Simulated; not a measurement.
Zr2CF2:
```
CELL_PARAMETERS angstrom
      3.30314     0.00000     0.00000
     -1.65157     2.86061     0.00000
      0.00000     0.00000    37.00000
ATOMIC_POSITIONS crystal
  F  0.33333 0.66667 0.43071
  Zr 0.66667 0.33333 0.46673
  C  0.00000 0.00000 0.50000
  Zr 0.33333 0.66667 0.53327
  F  0.66667 0.33333 0.56929
```
Free-standing layer in the xy plane with vacuum along z and no interaction between images.

Relaxed with PBE. Special points in fractions of this cell's reciprocal vectors: Γ (0.000, 0.000, 0.000); M (0.500, 0.000, 0.000); K (0.333, 0.333, 0.000).

Task: List the band energies nearest the Fermi level at these points for PBE with spin–orbit coupling (plane waves, PAW).

Result: In eV from the Fermi level; about four levels below and three above (degenerate sets whole), none deeper than 8.9 eV; points with the same levels are listed once.

```json
[
 {"k": "Γ", "below": "-3.14 -3.14 -3.14 -3.14", "above": "0.07 0.07 0.11 0.11"},
 {"k": "M", "below": "-3.10 -3.10 -2.18 -2.18", "above": "2.17 2.17 3.01 3.01"},
 {"k": "K", "below": "-4.12 -4.12 -3.43 -3.43", "above": "0.34 0.34 1.10 1.10"}
]
```

Space group P-3m1 (M2XT2 MXene (fcc sites)-type). The layer was typed in or built on a layer type; whether it exists free-standing was not checked. Symmetry was held in the PBE relaxation; whether a distortion lowers the energy is not shown. No spin polarisation was allowed.

Potentials: the later of the program's two PAW sets.
